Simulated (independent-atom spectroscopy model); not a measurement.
# Photoelectron survey of K₂NaYF₆

Material: K₂NaYF₆, density 2.849 g/cm³ (from a DFT-relaxed cell). Simulated without chemical shifts from Dirac-Slater cross sections, dipole angular factors and TPP-2M paths; analyser transmission is flat. The TPP-2M gap parameter is set to 0, which shortens the paths if the solid is an insulator. Listed are full shells bound by more than 14 eV, with kinetic energy above 150 eV and area above 1 % of the strongest (a doublet is listed only if both partners pass the cuts on binding and kinetic energy, and then whole if its stronger partner passes 1 %); Auger lines and the 2s levels of N, O and F are left out, and shallow levels are bands in real solids.

Conditions: photon energy 1253.6 eV, 90° between source and analyser.

```
binding energy (eV)  assignment  relative intensity
               18.3        K 3p                 4.5
               23.1     Y 4p3/2                 3.4
               24.4     Y 4p1/2                 1.8
               30.5       Na 2p                 1.2
               34.8        K 3s                 3.5
               43.8        Y 4s                 1.9
               63.5       Na 2s                 2.7
              155.8     Y 3d5/2                20.3
              157.7     Y 3d3/2                14.0
              294.6     K 2p3/2                27.6
              297.3     K 2p1/2                14.1
              298.8     Y 3p3/2                22.2
              310.6     Y 3p1/2                11.2
              378.6        K 2s                21.6
              392.0        Y 3s                 8.8
              685.4        F 1s               100.0
             1070.8       Na 1s                15.3
```
